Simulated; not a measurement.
Input file for the program:

Input:
```yaml
crystal:
  lattice:
    - [2.6447180276, 0.0, 0.0]
    - [0.0, 2.6447180276, 0.0]
    - [0.0, 0.0, 3.6510827744]
  atoms:
    - { symbol: B, position: [0.0, 0.5, 0.2293560504] }
    - { symbol: B, position: [0.5, 0.0, 0.7706439496] }
    - { symbol: C, position: [0.0, 0.0, 0.0] }
    - { symbol: O, position: [0.5, 0.5, 0.5] }
kpoints:
  mp_grid: { grid: [8, 8, 6] }
hamiltonian:
  xc: pbesol
  pseudopotentials: { paw: { folder: ./paw }, kind: paw }
scf:
  occupations: { method: fixed }
phonons:
  method: dfpt
  response_accuracy: low
  qmesh: [4, 4, 3]
  interpolated_qmesh: [20, 20, 15]
  dielectric: true
  rigid_motions: translations
  temperatures: { t_max: 1000, t_step: 50 }
  qpath:
    path:
      - [[0.0, 0.0, 0.0], [0.0, 0.5, 0.0], [0.5, 0.5, 0.0], [0.0, 0.0, 0.0], [0.0, 0.0, 0.5], [0.0, 0.5, 0.5], [0.5, 0.5, 0.5], [0.0, 0.0, 0.5]]  # Γ-X-M-Γ-Z-R-A-Z
      - [[0.0, 0.5, 0.0], [0.0, 0.5, 0.5]]  # X-R
      - [[0.5, 0.5, 0.0], [0.5, 0.5, 0.5]]  # M-A
    npoints: 9
```

Output (shortened):

```
WARN phonons: the dynamical matrix that this run interpolates holds no multipole term above the dipole-dipole one, and a site of this crystal is no centre of …
Pseudopotential: B, paw, valence charge 3
Pseudopotential: C, paw, valence charge 4
Pseudopotential: O, paw, valence charge 6
Functional definition: PBEsol
Crystal: 4 atoms, lattice volume = 25.538 Å³
Basis set: ecut = 420 eV, 505 PW (Γ), exchange–correlation on 36×36×50 points (8 copies of the dense FFT grid, shifted against one another)
Bands: 12, of which v1, the nominal top of the filled ones, is band 8 counted from 1 (7 counted from 0)
Symmetry: 8 space group operations
k-points: 196 of 384 (irreducible under 1 space group operation, time reversal used)
SCF 1 converged in 9 iterations: F = -1113.996266 eV  dr2 = 6.28e-12
── the response to a field inside a basis, on 10×10×8 k-points: an SCF that follows is theirs, and a resumed run solves both again ──
Crystal: 4 atoms, lattice volume = 25.538 Å³
Bands: 9, of which v1, the nominal top of the filled ones, is band 8 counted from 1 (7 counted from 0)
k-points: 60 of 800 (time reversal used)
SCF 1 converged in 4 iterations: F = -1113.999600 eV  dr2 = 1.08e-8
WARN: field response: ε∞ stands inside a basis, on 10×10×8 points …
SCF converged after 9 iterations
Free energy (F): -1113.996266 eV
Harris-Foulkes:  -1113.996266 eV  (|F-HF|=4.55e-12)
Internal energy: -1113.996266 eV  (E = F + TS)
E sigma→0 (E₀):  -1113.996266 eV
Fermi energy:    10.167518 eV
--- Per-component energies (eV) ---
  E_band       = 31.913022
  E_kinetic    = 358.800177
  E_local      = -399.338352  (includes V_loc(G=0)·N_el)
  E_nonlocal   = 92.563109
  E_hartree    = 131.856623
  E_xc         = -183.764877
  E_vxc        = -227.121336  (∫ρ·V_xc dr)
  E_paw        = -403.416508  (= ΣΔE_a)
  E_vpaw       = -56.704654  (= ΣTr[D̂ρ^β])
  E_aug_tail   = 0.000798  (compensation charges beyond the density's cutoff)
  E_ewald      = -710.783047
  E_core_change = 0.085810  (= ΣΔE_core)
  E_smearing   =  0.000000  (= −TS)
  E_closure    = 0.000000  (closes the sum)
  Σ components = -1113.996266   (vs F -1113.996266, Δ=0.00e0)
--- Band table (eV; the first three rows and the last of 196) ---
  k-point 0: bands = ["-12.3193", "-2.8896", "0.9297", "3.9687", "3.9687", "10.1507", "10.1675", "10.1675", "12.4819", "17.8773", "18.1682", "18.1682"]
  k-point 1: bands = ["-12.2501", "-3.5372", "1.8360", "4.0889", "4.0889", "9.2489", "9.7818", "9.7818", "13.2865", "17.6526", "18.6278", "18.6914"]
  k-point 2: bands = ["-12.1020", "-4.4730", "3.5614", "4.3655", "4.3655", "7.6469", "9.0455", "9.0455", "14.6165", "17.0019", "19.5667", "19.7921"]
  k-point 195: bands = ["-10.1197", "0.7725", "1.2021", "1.2021", "1.9471", "4.4058", "4.4058", "5.3690", "15.8566", "19.6694", "20.6760", "20.6760"]
--- Phonons (Γ-DFPT): 7 representative perturbations + reference, on 196 of 384 k-points (Σ response iterations 19) ---
  ASR residual: 2.101e-4 → 0.000e0 eV/Å²; symmetrization residual: 3.916e-6 eV/Å²
  ASR residual per site (eV/Å²): 5.47e-5 5.47e-5 2.96e-5 2.10e-4
  Γ frequencies (cm⁻¹): 0.00 0.00 0.00 385.53 385.53 618.33 618.33 719.98 1008.90 1052.60 1201.94 1201.94
  ε∞ (high-frequency dielectric tensor):
        5.065245     0.000000     0.000000
        0.000000     5.065245     0.000000
        0.000000     0.000000     5.199820
  ε⁰ (static dielectric tensor: ions relaxed, cell fixed):
       14.037076     0.000000     0.000000
        0.000000    14.037076     0.000000
        0.000000     0.000000     9.396969
  ε⁰ − ε∞ (ionic part):
        8.971831     0.000000     0.000000
        0.000000     8.971831     0.000000
        0.000000     0.000000     4.197149
  softest optical mode at Γ: 385.53 cm⁻¹; the repairs (sum rule, projections) moved no ω² at Γ by more than (2.18 cm⁻¹)²
  Born effective charges Z* (e; rows j = field, columns β = displacement):
    site 0:
         2.21078    0.00000    0.00000
         0.00000    1.83286    0.00000
         0.00000    0.00000    2.09772
    site 1:
         1.83286    0.00000    0.00000
         0.00000    2.21078    0.00000
         0.00000    0.00000    2.09772
    site 2:
        -2.04267    0.00000    0.00000
         0.00000   -2.04267    0.00000
         0.00000    0.00000   -1.83342
    site 3:
        -2.00097    0.00000    0.00000
         0.00000   -2.00097    0.00000
         0.00000    0.00000   -2.36202
  Z* charge neutrality: 3.462e-3 e pre-enforcement
  solved inside a basis spanned on kpoints, on 10×10×8 k-points, its susceptibility summed on 14×14×10 …
  optical modes at Γ without the LO–TO term, one row a degenerate level:
      ω (cm⁻¹)  modes    IR ((D/Å)²/amu)
        385.53      2            28.3403
        618.33      2             0.1744
        719.98      1            19.6902
       1008.90      1             0.0000
       1052.60      1            13.5945
       1201.94      2            34.2629
  optical modes at Γ + LO–TO along q̂ = [1.0000, 0.0000, 0.0000]:
      ω (cm⁻¹)  modes    IR ((D/Å)²/amu)
        385.53      1            14.1701
        575.27      1             7.7734
        618.33      1             0.0872
        622.35      1             0.9758
        719.98      1            19.6902
       1008.90      1             0.0000
       1052.60      1            13.5945
       1201.94      1            17.1315
       1332.26      1            22.6396
  optical modes at Γ + LO–TO along q̂ = [0.0000, 1.0000, 0.0000]:
      ω (cm⁻¹)  modes    IR ((D/Å)²/amu)
        385.53      1            14.1701
        575.27      1             7.7734
        618.33      1             0.0872
        622.35      1             0.9758
        719.98      1            19.6902
       1008.90      1             0.0000
       1052.60      1            13.5945
       1201.94      1            17.1315
       1332.26      1            22.6396
  optical modes at Γ + LO–TO along q̂ = [0.0000, 0.0000, 1.0000]:
      ω (cm⁻¹)  modes    IR ((D/Å)²/amu)
        385.53      2            28.3403
        618.33      2             0.1744
        848.89      1             6.7771
       1008.90      1             0.0000
       1200.14      1            26.5076
       1201.94      2            34.2629
  non-analytic LO–TO correction: the dipole-dipole term of the run's Born effective charges and high-frequency dielectric tensor (where they are solved with …
--- Phonons (arbitrary-q DFPT): 12 irreducible q on the 4×4×3 mesh ---
  q = [0.0000, 0.0000, 0.0000] (star 1, of the zone-centre solve; hermiticity 2.14e-7, symmetrization 7.44e-8):  0.00 0.00 0.00 385.53 385.53 618.33 618.33 719.98 1008.90 1052.60 1201.94 1201.94
  q = [0.0000, 0.0000, 0.3333] (star 2, 10 solved perturbations in 1380 linear systems a pass and spin channel, the states on 150 of 384 k-point pairs; hermiticity 1.71e-7, symmetrization 4.35e-8): 186.40 186.40 388.23 421.94 421.94 591.89 591.89 702.64 …
  q = [0.0000, 0.2500, 0.0000] (star 4, 12 solved perturbations on 160 of 384 k-point pairs; hermiticity 3.19e-7, symmetrization 1.18e-15): 263.53 299.65 391.63 400.09 585.44 621.54 685.37 790.63 922.98 1027.18 1188.33 1294.19
  q = [0.0000, 0.2500, 0.3333] (star 8, 12 solved perturbations on 240 of 384 k-point pairs; hermiticity 2.60e-7, symmetrization 2.23e-15): 282.03 317.60 423.52 459.40 556.65 561.00 634.90 793.51 925.84 1102.85 1193.14 1245.04
  q = [0.0000, -0.5000, 0.0000] (star 2, 12 solved perturbations on 100 of 384 k-point pairs; hermiticity 3.85e-7, symmetrization 1.58e-12): 418.61 458.10 482.72 491.60 564.69 647.64 651.60 699.59 973.56 1138.51 1151.36 1171.05
  q = [0.0000, -0.5000, 0.3333] (star 4, 12 solved perturbations on 150 of 384 k-point pairs; hermiticity 3.50e-7, symmetrization 1.57e-12): 411.91 426.17 427.11 452.95 463.98 593.41 629.40 872.50 1011.84 1112.74 1132.21 1183.37
  q = [0.2500, 0.2500, 0.0000] (star 4, 7 solved perturbations in 1568 linear systems a pass and spin channel, the states on 256 of 384 k-point pairs; hermiticity 2.98e-7, symmetrization 8.07e-15): 298.49 367.44 505.18 507.14 642.62 681.57 734.91 747.91 …
  q = [0.2500, 0.2500, 0.3333] (star 8, 10 solved perturbations in 3504 linear systems a pass and spin channel, the states on 384 of 384 k-point pairs; hermiticity 3.64e-7, symmetrization 5.15e-7): 376.43 432.93 490.70 511.28 557.19 627.21 746.68 779.10 …
  q = [0.2500, -0.5000, 0.0000] (star 4, 12 solved perturbations on 160 of 384 k-point pairs; hermiticity 3.35e-7, symmetrization 1.67e-12): 383.43 495.66 507.85 596.07 601.27 641.32 696.16 796.83 903.26 1105.02 1121.63 1212.56
  q = [0.2500, -0.5000, 0.3333] (star 8, 12 solved perturbations on 240 of 384 k-point pairs; hermiticity 3.29e-7, symmetrization 1.68e-12): 428.03 486.03 498.57 564.17 572.87 665.65 711.22 824.68 926.49 1089.86 1099.48 1193.27
  q = [-0.5000, -0.5000, 0.0000] (star 1, 7 solved perturbations in 620 linear systems a pass and spin channel, the states on 100 of 384 k-point pairs; hermiticity 3.80e-7, symmetrization 1.77e-12): 384.66 545.58 545.58 580.12 580.12 595.69 655.11 945.58 …
  q = [-0.5000, -0.5000, 0.3333] (star 2, 10 solved perturbations in 1380 linear systems a pass and spin channel, the states on 150 of 384 k-point pairs; hermiticity 4.24e-7, symmetrization 2.81e-7): 473.77 512.41 512.41 656.38 660.92 660.92 720.47 835.61 …
  sum rule: each row above includes the acoustic sum rule's correction from the zone centre's row sums; it moved no ω² by more than (1.89 cm⁻¹)²
  mesh force constants: q→R imaginary residual 1.14e-16; ASR residual 2.101e-4 → 0.000e0 eV/Å²; symmetrization residual 2.842e-14 eV/Å²
  interpolated dispersion: 85 rows × 12 modes
  density of states and harmonic sums: on the 20×20×15 q-mesh, interpolated from the force constants of a 4×4×3 supercell (with the dipole–dipole term)
  largest difference from the sums on the solved wave vectors: F 7.63e-3 eV, S 1.31e-5 and C_V 5.21e-6 eV/K
  zero-point energy: 0.543798 eV/cell   skipped modes (ω ≤ 0): 3   left out of the sums: 4.17e-5 of the cell's modes …
```

Cost: around 13 core-minutes (rough) on shared cores.

Space group P-4m2. The start of the workflow was typed in or built on a structure type; neither database checked (COD, Materials Project) lists it. Its standing as an ambient phase is unchecked. Symmetry was held in the PBEsol relaxation.

Potentials: the earlier of the program's two PAW sets. The files were generated under PBE; for other functionals the program regenerates the frozen cores, and for LDA and PBEsol the local potential too.

The program is a plane-wave DFT code.
